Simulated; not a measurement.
Is this Ti₃H stable against decomposition?

Computed with DFT PBE, scalar-relativistic, plane waves, PAW. Settings: cutoff 420 eV, Γ-centred meshes spaced at most about 0.3 Å⁻¹, and about 0.25 Å⁻¹ or finer for metals (2π included), Gaussian smearing. No spin polarisation.

Formation energies are uncorrected and refer to the elements' standard structures at the same level (H₂ as a molecule).

Temperature and zero-point effects are left out. With hydrogen, zero-point motion can shift formation energies by some tens of meV/atom.

The competitors are the elements and 7 reference phases of this chemical system (from databases or known types: Ti2H, Ti2H3, Ti4H3, Ti4H5, Ti4H7, TiH, TiH2), relaxed at the same level; other known phases may be missing.

The candidate was reached from: Co3Rh type (P-6m2).

```
Ti H
1.0
     2.92746    0.00000    0.00000
    -1.46373    2.53525    0.00000
     0.00000    0.00000    7.21359
Ti H
3 1
Direct
  0.66667 0.33333 0.00000
  0.33333 0.66667 0.68370
  0.33333 0.66667 0.31630
  0.66667 0.33333 0.50000
```

Problem. Where does it stand against these competitors?

Solution. Not stable. Its formation energy is -0.079 eV/atom. The lowest competing mixture at this composition is this:

```
phase       space group             source  share of atoms  ΔE_f (eV/atom)
   Ti                 -            element          0.6250         -0.0055
 TiH2  I4/mmm (No. 139)  Materials Project          0.3750          -0.494
```

The lowest database cell of Ti (-0.0055) lies slightly below the reference, hence the non-zero entry.

The mixture lies at -0.189 eV/atom, and the candidate lies 110 meV/atom above it. The candidate matches no cell in the subsets of the Crystallography Open Database and the Materials Project at hand. It is metastable at best. Whether it is a true minimum wasn't tested by phonons.
